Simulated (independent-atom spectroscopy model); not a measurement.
# X-ray reflectivity of GaP / MgO

Calculated: specular X-ray reflectivity by Parratt recursion with Névot-Croce roughness and Henke factors; no beam divergence or background; θ is the grazing angle of incidence, not 2θ. Photon energy 8047.8 eV; layers from the top.

```
layer  density (g/cm³)  thickness (nm)  roughness of its top (nm)
  GaP             3.95            39.9                       0.89
  MgO             3.58       substrate                       0.32
```

(θ (°), log₁₀ R): (0.070, -0.01), (0.090, -0.01), (0.110, -0.01), (0.130, -0.01), (0.150, -0.02), (0.170, -0.02), (0.190, -0.02), (0.210, -0.03), (0.230, -0.04), (0.250, -0.06), (0.270, -0.14), (0.290, -0.60), (0.310, -0.96), (0.330, -1.14), (0.350, -1.31), (0.370, -1.51), (0.390, -1.65), (0.410, -1.75), (0.430, -1.87), (0.450, -2.02), (0.470, -2.13), (0.490, -2.20), (0.510, -2.28), (0.530, -2.40), (0.550, -2.51), (0.570, -2.59), (0.590, -2.64), (0.610, -2.72), (0.630, -2.82), (0.650, -2.93), (0.670, -2.99), (0.690, -3.03), (0.710, -3.10), (0.730, -3.19), (0.750, -3.30), (0.770, -3.36), (0.790, -3.39), (0.810, -3.44), (0.830, -3.53), (0.850, -3.64), (0.870, -3.70), (0.890, -3.73), (0.910, -3.77), (0.930, -3.85), (0.950, -3.96), (0.970, -4.04), (0.990, -4.07), (1.010, -4.10), (1.030, -4.16), (1.050, -4.27)

The reflectivity stays below one half from 0.29° on. Away from its ends the grid shows no minima deeper than 0.02 in log₁₀ R, and log₁₀ R is -4.3 at 1.05°.
